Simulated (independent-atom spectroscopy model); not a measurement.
Simulated ion backscattering from a thin film (Rutherford cross sections with L'Ecuyer screening, mean atomic weights, no energy loss or resonances); ideal resolution, and atoms about as light as the ion give no peak. Conditions: 1 MeV ⁴He ions, scattering angle 165°.

Question: Every element of the compound shows at least one peak. Which elements are present, and in what ratio?

| energy (keV) | relative intensity |
| --- | --- |
| 75 | 0.58 |
| 366 | 31.7 |
| 719 | 100.0 |
| 751 | 43.1 |

In this model the signal per atom, relative to the largest, is 0.00668 for the peak at 75, 0.0918 for the peak at 366, 0.773 for the peak at 719, 1.00 for the peak at 751.

Answer: Li₂Ti₃MnO₈. Assignments: 75 Li, 366 O, 719 Ti, 751 Mn. Intensity over signal per atom gives Li 0.58/0.00668 ≈ 86, O 31.7/0.0918 ≈ 350, Ti 100.0/0.773 ≈ 130, Mn 43.1/1.00 ≈ 43, in the ratio 2 : 8 : 3 : 1.
